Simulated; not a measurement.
Relaxed LiCa2CuN2 (space group P4_2/mnm):

```xyz
12
Lattice="5.1707 0.0000 0.0000 0.0000 5.1707 0.0000 0.0000 0.0000 6.4442" Properties=species:S:1:pos:R:3 pbc="T T T"
Li     2.5853     2.5853     3.2221
Li     0.0000     0.0000     0.0000
Ca     0.0000     2.5853     1.6110
Ca     0.0000     2.5853     4.8331
Ca     2.5853     0.0000     1.6110
Ca     2.5853     0.0000     4.8331
Cu     2.5853     2.5853     0.0000
Cu     0.0000     0.0000     3.2221
N      1.2827     3.8880     3.2221
N      3.8880     1.2827     3.2221
N      3.8681     3.8681     0.0000
N      1.3026     1.3026     0.0000
```

Two modes at Γ (DFPT: 272 cm⁻¹ and 380 cm⁻¹) are frozen in together at fixed cell: atom i moves by Q₁·u₁ + Q₂·u₂.

```json
[
 {"atom": "Li1", "u₁": "(0.000, 0.000, 0.000)", "u₂": "(0.748, 0.663, 0.000)"},
 {"atom": "Li2", "u₁": "(0.000, 0.000, 0.000)", "u₂": "(0.748, -0.663, 0.000)"},
 {"atom": "Ca3", "u₁": "(0.000, 0.000, -1.000)", "u₂": "(0.048, 0.109, 0.000)"},
 {"atom": "Ca4", "u₁": "(0.000, 0.000, 1.000)", "u₂": "(0.048, 0.109, 0.000)"},
 {"atom": "Ca5", "u₁": "(0.000, 0.000, 1.000)", "u₂": "(0.048, -0.109, 0.000)"},
 {"atom": "Ca6", "u₁": "(0.000, 0.000, -1.000)", "u₂": "(0.048, -0.109, 0.000)"},
 {"atom": "Cu7", "u₁": "(0.000, 0.000, 0.000)", "u₂": "(0.022, -0.070, 0.000)"},
 {"atom": "Cu8", "u₁": "(0.000, 0.000, 0.000)", "u₂": "(0.022, 0.070, 0.000)"},
 {"atom": "N9", "u₁": "(-0.624, -0.624, 0.000)", "u₂": "(-0.374, -0.415, 0.000)"},
 {"atom": "N10", "u₁": "(0.624, 0.624, 0.000)", "u₂": "(-0.374, -0.415, 0.000)"},
 {"atom": "N11", "u₁": "(-0.624, 0.624, 0.000)", "u₂": "(-0.374, 0.415, 0.000)"},
 {"atom": "N12", "u₁": "(0.624, -0.624, 0.000)", "u₂": "(-0.374, 0.415, 0.000)"}
]
```

The numbers are results of LDA (plane waves to 420 eV, PAW, scalar-relativistic), not measurements. k mesh 4×4×4 (Γ-centred), Fermi-Dirac smearing 0.05 eV. The energy includes the smearing's −TS. LiCa2CuN2 is run without spin polarisation. LiCa2CuN2 was relaxed with its symmetry unable to fall. This structure of LiCa2CuN2 comes from the Materials Project and wasn't matched to a measured cell, so whether it has been observed is unchecked.

Changes of ΔE (meV/cell) from the point Q₁ = 0.000 Å, Q₂ = 0.000 Å when one coordinate moves alone (two changes are said to add if the coupling is within 5 % of the smaller one, nearly so within 20 %):

| point | change |
|---|---|
| Q₁ = 0.000 Å, Q₂ = -0.252 Å | 582.1 |
| Q₁ = 0.000 Å, Q₂ = -0.168 Å | 258.1 |
| Q₁ = 0.000 Å, Q₂ = -0.084 Å | 64.4 |
| Q₁ = -0.162 Å, Q₂ = 0.000 Å | 731.8 |
| Q₁ = -0.108 Å, Q₂ = 0.000 Å | 324.5 |
| Q₁ = -0.054 Å, Q₂ = 0.000 Å | 81.0 |
| Q₁ = 0.054 Å, Q₂ = 0.000 Å | 81.0 |
| Q₁ = 0.108 Å, Q₂ = 0.000 Å | 324.5 |
| Q₁ = 0.162 Å, Q₂ = 0.000 Å | 731.8 |
| Q₁ = 0.000 Å, Q₂ = 0.084 Å | 64.4 |
| Q₁ = 0.000 Å, Q₂ = 0.168 Å | 258.1 |
| Q₁ = 0.000 Å, Q₂ = 0.252 Å | 582.1 |

Problem. What is the change at Q₁ = -0.108 Å, Q₂ = -0.168 Å, where both move, and how far is it from the sum?

Solution. The sum of the single changes is 324.5 + (258.1) = 582.6; the calculation gives 577.8, so they add (within 5 % of the smaller single change).

Problem. Do the two effects add at Q₁ = -0.054 Å, Q₂ = 0.252 Å? Give the computed change.

Solution. The sum of the single changes is 81.0 + (582.1) = 663.1; the calculation gives 659.0, so the coupling contributes -4.1 (under 20 % of the smaller single change, nearly additive).

Problem. What is the change at Q₁ = -0.162 Å, Q₂ = -0.084 Å, where both move, and how far is it from the sum?

Solution. The sum of the single changes is 731.8 + (64.4) = 796.2; the calculation gives 794.1, so they add (within 5 % of the smaller single change).

(For displaced atoms, the force is minus the slope of the energy, and its curvature is a force constant, which sets phonon frequencies.)
